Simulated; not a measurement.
An input:

Input:
```yaml
crystal:
  lattice:
    - [2.8772597555, 0.0, 0.0]
    - [-1.4386298778, 2.4917800416, 0.0]
    - [0.0, 0.0, 38.0]
  periodic: [true, true, false]
  atoms:
    - { symbol: F, position: [0.3333333333, 0.6666666667, 0.4213667872] }
    - { symbol: Ta, position: [0.6666666667, 0.3333333333, 0.4616453248] }
    - { symbol: N, position: [0.0, 0.0, 0.5] }
    - { symbol: Ta, position: [0.3333333333, 0.6666666667, 0.5383546752] }
    - { symbol: F, position: [0.6666666667, 0.3333333333, 0.5786332128] }
kpoints:
  mp_grid: { grid: [24, 24, 1] }
basis: { xc_grid: 2 }
hamiltonian:
  xc: pbe
  pseudopotentials: { kind: paw }
scf:
  occupations: { method: gaussian, width: 0.05 }
relax:
  f_tol: 0.002
  max_steps: 80
  cell: { stress_2d_tol: 0.01 }
output:
  eigenvalues: true
```

Q: How many symmetry operations and irreducible k-points will the run report?

A: 12 operations, 61 of 576 k-points.

Q: With a cutoff of 420 eV, how many plane waves at Γ?

A: 5335.

It took roughly 2.4 core-minutes on shared server cores.

Space group P-3m1 (M2XT2 MXene (fcc sites)-type). The layer was typed in or built on a layer type; whether it exists free-standing was not checked. The PBE relaxation kept the symmetry of its start; its stability against distortions is not shown here. The run is not spin-polarised. Scalar-relativistic: spin–orbit coupling is off unless named, which matters more the heavier the elements.

Potentials: the later of the program's two PAW sets.

The program is a plane-wave DFT code.
